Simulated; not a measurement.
K2TeOF4:
Space group Cmcm (No. 63); a = 6.2582 Å, b = 13.4870 Å, c = 6.6347 Å, α = β = γ = 90.00°

```csv
atom,site,symmetry,x,y,z
K,4c,m2m,0.0000,0.5616,0.2500
K,4c,m2m,0.0000,0.2464,0.2500
Te,4c,m2m,0.0000,0.1059,0.7500
O,4c,m2m,0.0000,0.2388,0.7500
F,16h,1,0.2600,0.3891,0.0345
```
(The calculation used a cell of 16 atoms; values per cell refer to that cell.)

This is the r²SCAN-relaxed structure.

Problem. All from r²SCAN (plane waves, PAW), unless another level is named. Give the Bader charges.

Solution. K +0.90 to +0.91, Te +2.54, O -1.21, F -0.79 e.

The workflow started from a Materials Project entry (that database holds measured and hypothetical structures alike); the Crystallography Open Database files this formula in space group No. 63, but the cells were not matched. Whether it is the stable phase at ambient conditions was not checked. The cell was relaxed with r²SCAN under the symmetry of its start; its stability against distortions is not shown here. Scalar-relativistic: spin–orbit coupling is off unless named, which matters more the heavier the elements.

Potentials: the later of the program's two PAW sets.
